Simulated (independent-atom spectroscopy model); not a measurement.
## Ion backscattering of Ba₃SrMg₂Si₄O₁₄

Material: Ba₃SrMg₂Si₄O₁₄, density 3.973 g/cm³ (from a DFT-relaxed cell). Calculated for a thin film: kinematic factor at the mean atomic weight, Rutherford cross section in the laboratory frame with L'Ecuyer screening, area = atoms × cross section. Energy loss, isotope splitting and nuclear resonances are left out, resolution is ideal, and atoms about as light as the ion give no peak.

Conditions: 3 MeV ⁷Li ions, scattering angle 120°.

```csv
energy (keV),assignment,relative intensity,kinematic factor,cross section (b/sr)
722,O,7.5,0.2407,0.115
1226,Mg,2.8,0.4088,0.300
1392,Si,7.8,0.4641,0.419
2358,Sr,15.3,0.7860,3.28
2573,Ba,100.0,0.8578,7.12
```

Q: How do the shares of the listed intensity compare with the atomic fractions?

A: Ba: 74.9 % of the intensity, 12.5 % of the atoms; Sr: 11.5 % of the intensity, 4.2 % of the atoms; Si: 5.9 % of the intensity, 16.7 % of the atoms; O: 5.6 % of the intensity, 58.3 % of the atoms; Mg: 2.1 % of the intensity, 8.3 % of the atoms. The Rutherford cross section grows roughly as Z².
